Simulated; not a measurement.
The relaxed structure here is a generated cell of MoSe2: the first start was made by placing the elements on the sites of a structure type, and the end was not matched to a known phase here, so it may be hypothetical. Known forms of MoSe2 include space group No. 194.

One stationary structure of MoSe2. All values below come from PBE (plane waves to 420 eV, PAW, scalar-relativistic).

```xyz
6
Lattice="-2.5124 2.5124 5.6556 2.5124 -2.5124 5.6556 2.5124 2.5124 -5.6556" Properties=species:S:1:pos:R:3 pbc="T T T"
Mo     0.0000     0.0000     5.6556
Mo     2.5124     0.0000     2.8278
Se     0.0000     0.0000     3.1209
Se     2.5124     0.0000     0.2931
Se     2.5124     0.0000     5.3625
Se     0.0000     0.0000     8.1903
```

Q: Find the space group and the Wyckoff positions (tolerance 0.01 Å).

A: Space group I4₁/amd, origin choice 1 (No. 141); a = b = 5.025 Å, c = 11.311 Å, α = β = γ = 90.00°

```json
[
 {"atom": "Mo", "site": "4b", "symmetry": "-4m2", "x": "0.0000", "y": "0.0000", "z": "0.5000"},
 {"atom": "Se", "site": "8e", "symmetry": "2mm.", "x": "0.0000", "y": "0.0000", "z": "0.2759"}
]
```

This is the anatase type.

Q: Give the shortest distances between elements (the closest pairs, up to four, under 3.6 Å).

A: Mo–Se 2.53 Å; Se–Se 3.37 Å.

The volume per atom comes out as 23.80 Å³ and the band gap is no gap (metallic). The density of states at the Fermi level comes out as about 0.74 states/eV/atom (0.05 eV Fermi–Dirac broadening, 13×13×13 k-mesh).

No spin polarisation in the result.

The run could not lower the symmetry of its start; a shaken copy of this end point relaxes with PBE to C2/m (No. 12), 0.18 eV/atom lower.
